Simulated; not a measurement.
How far is this KSr₃Mg from the hull?

Method: DFT PBE, scalar-relativistic, plane waves, PAW. Settings: cutoff 420 eV, Γ-centred meshes spaced at most about 0.3 Å⁻¹, and about 0.25 Å⁻¹ or finer for metals (2π included), Gaussian smearing. No spin polarisation.

Formation energies are uncorrected and refer to the elements' standard structures at the same level.

Temperature and zero-point effects are left out.

The competitors are the elements and 9 reference phases of this chemical system (from databases or known types, among them Sr2Mg, Sr2Mg17, Sr3Mg, Sr5Mg, Sr6Mg23, SrMg, SrMg2, SrMg3), relaxed at the same level; some compounds that the Crystallography Open Database lists (Sr9Mg38, SrMg4) aren't among them, so the margin is a lower bound.

The candidate was reached from: KFeF3 type (Pm-3m).

```
K Sr Mg
1.0
     6.66259    0.00000    0.00000
     0.00000    6.66259    0.00000
     0.00000    0.00000    6.66259
K Sr Mg
1 3 1
Cartesian
  3.3313 3.3313 3.3313
  3.3313 0.0000 0.0000
  0.0000 3.3313 0.0000
  0.0000 0.0000 3.3313
  0.0000 0.0000 0.0000
```

Question: Into what would it decompose?

Answer: Its formation energy is 0.181 eV/atom. The lowest competing mixture at this composition is this:

```tsv
phase	space group	source	share of atoms	ΔE_f (eV/atom)
K	-	element	0.2000	-0.0013
Sr	-	element	0.5000	0.000
SrMg2	P6_3/mmc (No. 194)	COD	0.3000	-0.108
```

The lowest database cell of K (-0.0013) lies slightly below the reference, hence the non-zero entry.

The mixture lies at -0.033 eV/atom, and the candidate lies at least 0.21 eV/atom above it. The candidate matches no cell in the subsets of the Crystallography Open Database and the Materials Project at hand. The margin is far too high for a likely synthesis. It has the antiperovskite type.
